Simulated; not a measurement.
MgS (rock salt): values from a third-order Birch-Murnaghan fit to a volume scan beside measured ones. Computed values: PBEsol (plane waves to 420 eV, PAW, scalar-relativistic). MgS was relaxed with its symmetry unable to fall. The relaxation of MgS began in P3_121 and ended in this group.

| quantity | reference | kind |
|---|---|---|
| Lattice constant a (Å) | 5.188 | measured, corrected to the static lattice |
| Bulk modulus B₀ (GPa) | 81 | measured, corrected to the static lattice |

References as given in: Tamar Goldzak, Xiao Wang, Hong-Zhou Ye et al., The Journal of Chemical Physics (2022), arXiv:2208.04865.

### Question
What does PBEsol give, and how far is that from the reference?

### Answer
```json
[
 {"quantity": "Lattice constant a (Å)", "PBEsol": "5.182", "difference": "-0.1 %"},
 {"quantity": "Bulk modulus B₀ (GPa)", "PBEsol": "78.1", "difference": "-3.6 %"}
]
```

For the lattice constant a it lies within 0.3 % of the reference. For the bulk modulus B₀ it lies within 5 % of the reference.

(A scan under strain: stresses follow from slopes of the energy per volume, elastic moduli from its curvatures.)
